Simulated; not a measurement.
Is this GeB2C2 stable against decomposition?

Method: DFT PBE, scalar-relativistic, plane waves, PAW. All cells share a 420 eV cutoff and Γ-centred k meshes spaced about 0.3 Å⁻¹ or finer (0.25 for metals, 2π included). No spin polarisation.

Energies over the elements count from the elements' standard structures at the same level, with no fitted energy shifts.

Temperature and zero-point effects are left out. No dispersion correction is applied, so the spacing and binding between layers, chains or molecules are poorly described (GeB2C2 R-3m). The reference form of C is held partly by dispersion forces, which this level lacks.

The competitors are the elements and 3 reference phases of this chemical system (from databases or known types: B13C2, B4C, B6C), relaxed at the same level; other known phases may be missing.

The candidate was reached from: Li2CuO2 type (C2/m), changed on relaxing.

```cif
data_structure
_symmetry_space_group_name_H-M 'R-3m:H'
_symmetry_Int_Tables_number 166
_cell_length_a 2.7312
_cell_length_b 2.7312
_cell_length_c 26.2691
_cell_angle_alpha 90.000
_cell_angle_beta 90.000
_cell_angle_gamma 120.000
_cell_volume 169.70
loop_
_atom_site_label
_atom_site_type_symbol
_atom_site_symmetry_multiplicity
_atom_site_Wyckoff_symbol
_atom_site_fract_x
_atom_site_fract_y
_atom_site_fract_z
_atom_site_occupancy
Ge1 Ge 3 a 0.00000 0.00000 0.00000 1
B1 B 6 c 0.00000 0.00000 0.75372 1
C1 C 6 c 0.00000 0.00000 0.91659 1
```

Question: Into what would it decompose?

Answer: Its formation energy is 0.275 eV/atom. The lowest competing mixture at this composition is this:

```
phase  space group             source  share of atoms  ΔE_f (eV/atom)
   Ge            -            element          0.2000         -0.0032
    C            -            element          0.3000         -0.0002
  B4C   Cm (No. 8)  Materials Project          0.5000          -0.100
```

The lowest database cells of Ge (-0.0032) and C (-0.0002) lie slightly below the reference, hence the non-zero entries.

The mixture lies at -0.051 eV/atom, and the candidate lies 0.33 eV/atom above it. The candidate matches no cell in the subsets of the Crystallography Open Database and the Materials Project at hand. A phase this far over the hull is unlikely to be made.
